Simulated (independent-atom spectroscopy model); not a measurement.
Model calculation of the specular X-ray reflectivity by Parratt recursion with Névot-Croce roughness and Henke factors; no beam divergence or background; θ is the grazing angle of incidence, not 2θ. Photon energy 6930.3 eV (λ = 1.7890 Å).

Q: A film of ZrO₂ lies on Si (density 2.33 g/cm³, roughness 0.46 nm). What thickness, density and surface roughness give this curve?

| θ (°) | log₁₀ R |
| --- | --- |
| 0.1 | -0.01 |
| 0.15 | -0.02 |
| 0.2 | -0.03 |
| 0.25 | -0.05 |
| 0.3 | -0.10 |
| 0.35 | -0.24 |
| 0.4 | -0.69 |
| 0.45 | -1.77 |
| 0.5 | -1.61 |
| 0.55 | -1.53 |
| 0.6 | -1.82 |
| 0.65 | -2.50 |
| 0.7 | -2.93 |
| 0.75 | -2.48 |
| 0.8 | -2.41 |
| 0.85 | -2.64 |
| 0.9 | -3.21 |
| 0.95 | -3.98 |
| 1 | -3.34 |
| 1.05 | -3.12 |
| 1.1 | -3.21 |
| 1.15 | -3.59 |
| 1.2 | -4.58 |
| 1.25 | -4.39 |
| 1.3 | -3.84 |
| 1.35 | -3.75 |
| 1.4 | -3.95 |
| 1.45 | -4.51 |
| 1.5 | -7.44 |
| 1.55 | -4.72 |
| 1.6 | -4.36 |
| 1.65 | -4.37 |
| 1.7 | -4.65 |
| 1.75 | -5.39 |
| 1.8 | -5.94 |
| 1.85 | -5.10 |
| 1.9 | -4.89 |
| 1.95 | -4.97 |
| 2 | -5.32 |
| 2.05 | -5.98 |
| 2.1 | -5.91 |
| 2.15 | -5.51 |
| 2.2 | -5.41 |
| 2.25 | -5.55 |
| 2.3 | -5.89 |
| 2.35 | -6.26 |
| 2.4 | -6.13 |
| 2.45 | -5.94 |
| 2.5 | -5.93 |
| 2.55 | -6.08 |
| 2.6 | -6.35 |
| 2.65 | -6.52 |
| 2.7 | -6.45 |
| 2.75 | -6.38 |
| 2.8 | -6.42 |
| 2.85 | -6.57 |
| 2.9 | -6.76 |
| 2.95 | -6.85 |
| 3 | -6.83 |
| 3.05 | -6.83 |

A: The curve was made with thickness 17.6 nm, density 4.85 g/cm³ and roughness 0.82 nm. In a fit the fringe spacing fixes the thickness, the fringe contrast, and the critical angle where the film's is the higher one, the density, and the decay at high angle the roughness. Three successive clear minima on this grid, from 2.05° to 2.65°, give λ/(2Δsin θ) ≈ 17 nm without a refraction correction.
